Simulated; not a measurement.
An input:

Input:
```yaml
crystal:
  lattice:
    - [1.4402457302, -6.5147512866, 0.0]
    - [1.4402457302, 6.5147512866, 0.0]
    - [0.0, 0.0, 2.7837678595]
  atoms:
    - { symbol: Si, position: [0.0, 0.0, 0.0] }
    - { symbol: Os, position: [0.3670479987, 0.6329520013, 0.5] }
    - { symbol: Os, position: [0.6329520013, 0.3670479987, 0.5] }
    - { symbol: B, position: [0.2117531485, 0.7882468515, 0.0] }
    - { symbol: B, position: [0.7882468515, 0.2117531485, 0.0] }
kpoints:
  mp_grid: { grid: [14, 14, 15] }
basis: { xc_grid: 2 }
hamiltonian:
  xc: pbesol
  pseudopotentials: { kind: paw }
scf:
  occupations: { method: gaussian, width: 0.05 }
relax:
  f_tol: 0.002
  max_steps: 60
  cell: { stress_tol: 0.03 }
output: { eigenvalues: true }
```

### Question
How many symmetry operations and irreducible k-points will the run report?

### Answer
8 operations, 456 of 2940 k-points.

### Question
With a cutoff of 420 eV, how many plane waves at Γ?

### Answer
1021.

It took very roughly 4 core-minutes on shared server cores.

Space group Cmmm. The start of the workflow was typed in or built on a structure type; neither database checked (COD, Materials Project) lists it. Its standing as an ambient phase is unchecked. The PBEsol relaxation kept the symmetry of its start; whether a distortion lowers the energy is not shown. The run is not spin-polarised. Scalar-relativistic: spin–orbit coupling is off unless named, which matters more the heavier the elements.

Potentials: the later of the program's two PAW sets.

The program is a plane-wave DFT code.
